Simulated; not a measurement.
## Convex hull of La–Sb–As

These are results of an electronic-structure code, DFT PBE, scalar-relativistic, plane waves, PAW, not measurements. Settings: cutoff 420 eV, Γ-centred meshes spaced at most about 0.3 Å⁻¹, and about 0.25 Å⁻¹ or finer for metals (2π included), Gaussian smearing. No spin polarisation.

Energies over the elements count from the elements' standard structures at the same level, with no fitted energy shifts.

Temperature and zero-point effects are left out. The k mesh leaves some 4 meV/atom of noise in the energy of each metallic cell. These runs have no spin–orbit coupling, which can matter for Sb. Kohn–Sham gaps at this level usually fall short of measured ones. The zero gap of SbAs R3m may come from the functional, which often closes small gaps. In Sb2As R3m, Sb2As3 R-3m an odd number of electrons in the primitive cell allows no gap without spin; a larger cell or a magnetic state could open one. The reference form of As is held partly by dispersion forces, which this level lacks.

Database cells and invented structures were relaxed alike (other known phases may be missing); the table has the lowest at each composition. The Crystallography Open Database lists cells of LaAs2 in space groups or compositions that no row was matched to. With those missing, distances from the hull are lower bounds, and a phase on this hull needn't be on the true one. Materials Project cells can be hypothetical. The lowest database cells of Sb (-0.002) and As (-0.001) lie slightly below the reference, and the hull starts from those values.

```csv
phase,lowest structure,reached from,V (Å³/atom),ΔE_f (eV/atom),"above hull (eV/atom, at least)",gap on mesh (eV)
La2Sb,I4/mmm (No. 139),a Materials Project cell,33.0,-0.906,0.000,0.00
La4Sb3,I-43d (No. 220),a cell as deposited in COD,32.7,-1.137,0.000,0.00
LaSb,Fm-3m (No. 225),a Materials Project cell,35.1,-1.277,0.000,0.00
LaSb2,Cmce (No. 64),a Materials Project cell,31.1,-0.881,0.000,0.00
LaSb3,P6/mmm (No. 191),"ZrI3 type (P6_3/mcm), changed on relaxing",29.4,-0.433,0.228,0.00
Sb3As,P-6m2 (No. 187),MgPb3 type (P-6m2),27.7,0.185,0.191,0.00
Sb2As,R3m (No. 160),3R molybdenite type (R3m),26.8,0.174,0.181,0.00
Sb3As2,R-3c (No. 167),anti-corundum type (R-3c),31.0,0.292,0.300,0.00
LaAs,Fm-3m (No. 225),a Materials Project cell,29.7,-1.566,0.000,0.00
SbAs,R3m (No. 160),a Materials Project cell,26.8,-0.010,0.000,0.00
Sb2As3,R-3m (No. 166),tetradymite type (R-3m),24.0,0.084,0.092,0.00
LaAs2,P2_1/c (No. 14),a Materials Project cell,25.4,-1.059,0.000,0.15
SbAs2,P6_3/mmc (No. 194),MgGa2 type (P6_3/mmc),23.5,0.147,0.154,0.00
SbAs3,P6/mmm (No. 191),random cell,22.5,0.304,0.309,0.00
La2SbAs3,P-6m2 (No. 187),Ce2CuSi3 type (P-6m2),26.3,-0.784,0.268,0.00
```

On the hull of the phases computed: La2Sb, La4Sb3, LaSb, LaSb2, LaAs, SbAs, LaAs2. The deepest is LaAs at -1.566 eV/atom. Within 10 meV/atom of the hull, too near to call: SbAs.

Sb2As3 in this cell would release 92 meV/atom by parting into 20.0 % As + 80.0 % SbAs (shares of atoms). SbAs2 in this cell would release 154 meV/atom by parting into 33.3 % As + 66.7 % SbAs (shares of atoms). Sb2As in this cell would release 181 meV/atom by parting into 33.3 % Sb + 66.7 % SbAs (shares of atoms). Some types were kept out of the candidates beforehand, so the set may lack a known form.
